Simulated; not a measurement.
ZrGaCo in space group P-62m (No. 189; Zr on 3g, Ga on 3f, Co on 2c, Co on 1b), plane-wave PAW r²SCAN, all energies at zero smearing, with the estimated change up to a 700 eV cutoff added, with one set of potentials and settings (totals compare only within such a set). Cell of 9 atoms (3 Zr, 3 Ga, 3 Co): -39355.251 eV.

| element | reference phase | E (eV/atom) |
|---|---|---|
| Zr | P6_3/mmc, 2 atoms in the cell | -4195.0260 |
| Ga | Cmce, 4 atoms in the cell | -3790.2689 |
| Co | Fm-3m, 1 atoms in the cell, spin-polarised | -5131.5584 |

Formation energy per atom, worked out: (-39355.251 − 3×(-4195.0260) − 3×(-3790.2689) − 3×(-5131.5584))/9 = -0.521 eV/atom (-50 kJ per mol of atoms), at 0 K, without zero-point energy or fitted corrections.

The first step of the workflow began from a Materials Project structure, measured or hypothetical; the Crystallography Open Database copy checked does not list it. Its standing as an ambient phase is unchecked. The cell keeps a stress of up to 0.3 GPa. Symmetry was held in the r²SCAN relaxation, as lowered by the spin order; its stability against distortions is not shown here. Spin order of the final state: ferrimagnetic, the only order run, not a proven ground state. The program gave a warning on the electronic state, which may not be the lowest. The references are the lowest solids computed at this level, not always the standard phases.

Potentials: the later of the program's two PAW sets.
